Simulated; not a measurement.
In DFT-LDA with PAW potentials, ZrAl$_{3}$ in the Cu3Au type structure (Pm-3m) relaxes to a = 4.038 Å. Al has 12 nearest neighbours from 2.86 Å (cuboctahedral). Against the elements it lies at -0.49 eV/atom, with no fitted shifts.

Electronic character: metallic (no gap).

An equation-of-state fit gives a bulk modulus of 113 GPa. The relaxed-ion elastic constants in GPa are C11 = 200, C12 = 70.5, C44 = 82.4. The elastic constants imply a Debye temperature near 538 K. The highest mode at Γ lies at 332 cm^-1.

The workflow started from a Materials Project entry (that database holds measured and hypothetical structures alike); the Crystallography Open Database copy checked does not list it. COD files the formula under space group No. 139, so this cell is another polymorph or a model. With Zr and Al taken as one species the cell has the higher symmetry Fm-3m, so it may be an ordered model of a mixed-site phase. Its standing as an ambient phase is unchecked. Symmetry was held in the LDA relaxation; of distortions, only those at the zone centre were tested. The run is not spin-polarised. As this level gives no gap, shear constants depend on the k-mesh and smearing (Fermi–Dirac, 0.1 eV here). As this level gives no gap, phonon frequencies hold no LO–TO term and depend on the k-mesh and smearing (Fermi–Dirac, 0.1 eV here). The references are the lowest solids computed at this level, not always the standard phases. Spin–orbit coupling is left out wherever it is not named.

Potentials: the later of the program's two PAW sets.
